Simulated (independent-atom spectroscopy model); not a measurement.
Calculated thin-foil intensities (RBEB ionisation, xraylib yields and rates) for an ideal detector. Only a fixed set of main lines is modelled (Kα, Kβ; from Sc Lℓ, Lη, Lα, Lβ1-4,6,15, Lγ1-3; from Gd Mα and Mβ, which are rough), and Siegbahn partners within 80 eV are merged at their weighted mean. Lines under 0.5 % are left out. Conditions: 200 keV beam, spectrum up to 10 keV.

Question: Every element of the compound shows at least one peak. Which elements are present, and in what ratio?

```
energy (keV)  relative intensity
       1.204                 4.5
       1.245                 1.7
       1.379               100.0
       1.419                42.8
       1.490                 5.9
       1.740                14.2
       2.634                 1.3
       2.905                 1.3
       2.984                33.7
       3.151                12.8
       3.223                 3.2
       3.286                33.5
       3.348                 3.1
       3.487                13.1
       3.520                 1.2
       3.559                 3.4
       3.714                 3.7
       3.747                0.57
       3.922                 1.5
       4.160                0.65
```

In this model the signal per atom, relative to the largest, is 0.988 for the peak at 1.379, 0.839 for the peak at 1.740, 1.00 for the peak at 2.984, 0.994 for the peak at 3.286.

Answer: In₂SiAg₂Se₆. Assignments: 1.204 Se Lℓ, 1.245 Se Lη, 1.379 Se Lα1,2, 1.419 Se Lβ1, 1.490 Se Lβ3,4, 1.740 Si Kα1,2, 2.634 Ag Lℓ, 2.905 In Lℓ, 2.984 Ag Lα1,2, 3.151 Ag Lβ1, 3.223 Ag Lβ3,4, 3.286 In Lα1,2, 3.348 Ag Lβ2,15, 3.487 In Lβ1, 3.520 Ag Lγ1, 3.559 In Lβ3,4, 3.714 In Lβ2,15, 3.747 Ag Lγ2,3, 3.922 In Lγ1, 4.160 In Lγ2,3. Intensity over signal per atom gives Se 100.0/0.988 ≈ 100, Si 14.2/0.839 ≈ 17, Ag 33.7/1.00 ≈ 34, In 33.5/0.994 ≈ 34, in the ratio 6 : 1 : 2 : 2.
